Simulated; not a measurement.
One crystal and one scan (frozen-phonon scan) at two levels, PBE (plane waves to 420 eV, PAW, scalar-relativistic) and PBEsol (plane waves to 420 eV, PAW, scalar-relativistic), each from its own relaxed cell and on its own mesh. The cell shown is that of PBE.

Relaxed hypothetical Pd (simple cubic):

```
Pd
1.0
    5.22853     0.00000     0.00000
    2.61426     2.61426     0.00000
    0.00000     0.00000     2.61426
Pd
2
Direct
  0.00000   0.00000   0.00000
  0.50000   0.00000   0.00000
```

The atoms are displaced by Q × the pattern below (from a DFPT mode at M = (0.5, 0.5, 0.0), largest move 1; Q in Å), at fixed cell. It is one choice among 2 degenerate patterns. (q is in reciprocal vectors of the primitive cell; the cell shown is doubled to hold the pattern.)

| atom | x | y | z |
|---|---|---|---|
| Pd1 | 0.000 | -1.000 | 0.000 |
| Pd2 | 0.000 | 1.000 | 0.000 |

Pd is run without spin polarisation. Pd was placed on the given prototype; in this space group it isn't among the measured cells at hand, so it is a hypothetical phase, unless it forms under other conditions; the measured ambient cells at hand have space group No. 225. Pd was relaxed with its symmetry unable to fall. With partly filled bands, energies and forces of such displacements shift with the k mesh and the smearing. Both scans cover Q from -0.100 to 0.100 Å.

ΔE (meV/cell), each from the undisplaced structure of its own level:

```json
[
 {"Q (Å)": "-0.100", "PBE": "144", "PBEsol": "withheld"},
 {"Q (Å)": "-0.083", "PBE": "97", "PBEsol": "118"},
 {"Q (Å)": "-0.067", "PBE": "61", "PBEsol": "74"},
 {"Q (Å)": "-0.050", "PBE": "33", "PBEsol": "41"},
 {"Q (Å)": "-0.033", "PBE": "15", "PBEsol": "18"},
 {"Q (Å)": "-0.017", "PBE": "4", "PBEsol": "4"},
 {"Q (Å)": "0.000", "PBE": "0", "PBEsol": "0"},
 {"Q (Å)": "0.017", "PBE": "4", "PBEsol": "4"},
 {"Q (Å)": "0.033", "PBE": "15", "PBEsol": "18"},
 {"Q (Å)": "0.050", "PBE": "33", "PBEsol": "41"},
 {"Q (Å)": "0.067", "PBE": "61", "PBEsol": "74"},
 {"Q (Å)": "0.083", "PBE": "97", "PBEsol": "118"},
 {"Q (Å)": "0.100", "PBE": "144", "PBEsol": "withheld"}
]
```

Problem. Estimate the PBEsol value at -0.100 from the PBE value there and the ratio of the two levels in the two nearest given rows on that side of the minimum.

Solution. At -0.083 and -0.067 the ratio PBEsol/PBE averages 1.215, which gives 1.215 × 144 = 175 meV/cell. The calculation gives 174 meV/cell, +20.8 % against PBE.

(For displaced atoms, the force is minus the slope of the energy, and its curvature is a force constant, which sets phonon frequencies.)
